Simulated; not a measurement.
Relaxing a structure of GeSe

The start is a generated cell, GeSe built in the GeS structure type. The structure is fully relaxed (lattice and positions, P = 0) with PBE (plane waves to 420 eV, PAW, scalar-relativistic). The first steps use a coarse 2×6×5 k-mesh.

Input geometry:
```
GeSe
1.0
   11.05440     0.00000     0.00000
    0.00000     3.84317     0.00000
    0.00000     0.00000     4.54001
Ge Se
4 4
Direct
  0.12210   0.25000   0.12770
  0.37790   0.75000   0.62770
  0.87790   0.75000   0.87230
  0.62210   0.25000   0.37230
  0.84950   0.25000   0.50230
  0.65050   0.75000   0.00230
  0.15050   0.75000   0.49770
  0.34950   0.25000   0.99770
```

```yaml
outcome: The space group stays Pnma (No. 62) (the run could not lower it); the end is AFLOW prototype AB_oP8_62_c_c (B29, as in SnS), with 8 atoms in the primitive cell
energy_released: under 0.01 eV/atom
volume_change: +2.3 %, from 24.11 to 24.67 Å³/atom
band_gap_at_the_end: 0.94 eV, indirect (valence top at 60 % of the way from Γ to Z, conduction bottom at Γ) (no spin-orbit coupling)
optimiser_moves: 9
```

Final structure:

Space group Pnma (No. 62); a = 11.209 Å, b = 3.879 Å, c = 4.539 Å, α = 90.00°, β = 90.00°, γ = 90.00°

```tsv
atom	site	symmetry	x	y	z
Ge	4c	.m.	0.1271	0.2500	0.1212
Se	4c	.m.	0.3525	0.2500	0.0009
```

Final values are on a 3×9×7 k-mesh of the relaxed cell. No spin polarisation in the result.

The run could not lose the symmetry of its start.
